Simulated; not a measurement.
**CaZrF6: F jump into a vacancy**

Level of theory: DFT PBE, scalar-relativistic, plane waves, PAW. Cutoff 420 eV, Γ-centred 4×4×2 k-points, Gaussian smearing of 0.05 eV. No spin polarisation.

The perfect supercell:

```
Ca Zr F
1.0
     0.00000   -4.30279    4.30279
     0.00000    4.30279    4.30279
    -8.60557    0.00000    0.00000
Ca Zr F
2 2 12
Direct
  0.00000 0.00000 0.50000
  0.50000 0.50000 0.00000
  0.50000 0.50000 0.50000
  0.00000 0.00000 0.00000
  0.00000 0.00000 0.76449
  0.50000 0.50000 0.26449
  0.00000 0.00000 0.23551
  0.50000 0.50000 0.73551
  0.26449 0.73551 0.50000
  0.76449 0.23551 0.00000
  0.73551 0.26449 0.50000
  0.23551 0.76449 0.00000
  0.73551 0.73551 0.50000
  0.23551 0.23551 0.00000
  0.26449 0.26449 0.50000
  0.76449 0.76449 0.00000
```

Atom 9 (F) is removed, leaving a vacancy without charge, and atom 6 jumps 2.87 Å into it. The vacancy and the half-way point are each relaxed at fixed cell, keeping their symmetry. The supercell is small. The vacancy cell reads metallic on the mesh, and any unpaired electron is treated without spin.

**Question.** How high does the half-way point lie?

**Answer.** Symmetry doesn't hold the atom half-way in this supercell: it slides off along the path as the atoms relax and goes on to the other site, so this start gives no barrier.

Cost: 2 runs of about 17 core-minutes in all, on Arm Neoverse V1 (shared hosts).